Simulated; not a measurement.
SiS₂:
```cif
data_S8Si4
_chemical_formula_sum 'S8 Si4'
_space_group_name_H-M_alt 'Ibam'
_space_group_IT_number 72
_space_group_name_Hall '-I 2 2c'
_cell_length_a 5.54188
_cell_length_b 9.64775
_cell_length_c 5.52290
_cell_angle_alpha 90.000
_cell_angle_beta 90.000
_cell_angle_gamma 90.000
loop_
_space_group_symop_operation_xyz
  'x, y, z'
  '-x, -y, -z'
  '-x, -y, z'
  'x, y, -z'
  'x, -y, -z+1/2'
  '-x, y, z+1/2'
  '-x, y, -z+1/2'
  'x, -y, z+1/2'
  'x+1/2, y+1/2, z+1/2'
  '-x+1/2, -y+1/2, -z+1/2'
  '-x+1/2, -y+1/2, z+1/2'
  'x+1/2, y+1/2, -z+1/2'
  'x+1/2, -y+1/2, -z'
  '-x+1/2, y+1/2, z'
  '-x+1/2, y+1/2, -z'
  'x+1/2, -y+1/2, z'
loop_
_atom_site_label
_atom_site_type_symbol
_atom_site_symmetry_multiplicity
_atom_site_Wyckoff_symbol
_atom_site_fract_x
_atom_site_fract_y
_atom_site_fract_z
_atom_site_occupancy
S1 S 8 j 0.20985 0.11743 0.00000 1
Si1 Si 4 a 0.00000 0.00000 0.25000 1
```
(The calculation used a cell of 6 atoms; values per cell refer to that cell.)

Relaxed with r²SCAN+D4.

Question: Give the optical modes at the zone centre with their infrared activity from DFPT, DFT-r²SCAN+D4 with PAW potentials.

Answer: Transverse frequencies, without the LO–TO term; a row sums one degenerate level.

```
ω (cm⁻¹)  degeneracy  IR ((D/Å)²/amu)     activity  symmetry
--------  ----------  ---------------  -----------  --------
77                 1             0.00  IR-inactive       B1g
143                1             0.00  IR-inactive        Ag
178                1             0.00  IR-inactive       B3g
186                1             0.00  IR-inactive       B2g
188                1             0.12           IR       B3u
194                1             0.07           IR       B2u
349                1             0.00  IR-inactive       B1g
369                1             0.00  IR-inactive        Au
432                1             0.00  IR-inactive       B2g
435                1             0.00  IR-inactive        Ag
437                1             0.00  IR-inactive       B3g
469                1            42.78           IR       B1u
583                1             5.73           IR       B2u
587                1             5.15           IR       B3u
625                1             0.00  IR-inactive       B1g
```

Question: How high does the top mode go among those that the LO–TO term moves?

Answer: 606 cm⁻¹ for q along x, 603 cm⁻¹ for q along y, 591 cm⁻¹ for q along z.

The cell was relaxed with r²SCAN+D4 under the symmetry of its start; of distortions, only those at the zone centre were tested.

Potentials: the later of the program's two PAW sets.
